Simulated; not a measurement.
Monolayer Au (flat honeycomb, P6/mmm in the vacuum cell, 2 atoms) under equal strain ε along x and y, atoms relaxed, plane-wave PAW r²SCAN+D4. Strained cells keep size and symmetry, so buckling is not allowed; words on stability below refer to the unstrained layer.

| ε (%) | tension xx (N/m) |
|---|---|
| -4 | -4.54 |
| -2 | -1.94 |
| 0 | 0.00 |
| 2 | ? |
| 4 | 2.36 |

**Question.** Fit the shown tensions and predict the withheld one.

**Answer.** A parabola gives σ = 0.03 + 86.0ε + (-694)ε² N/m, whose slope estimates C11 + C12. At ε = 0.02 that is 1.47 N/m. The run itself gave 1.38 N/m.

The layer was typed in or built on a layer type; whether it exists free-standing was not checked. It is flat by the symmetry kept. Symmetry was held in the r²SCAN+D4 relaxation; whether a distortion lowers the energy is not shown. The pairwise dispersion correction was not fitted to metals. Scalar-relativistic: spin–orbit coupling is off unless named, which matters more the heavier the elements.

Potentials: the later of the program's two PAW sets.
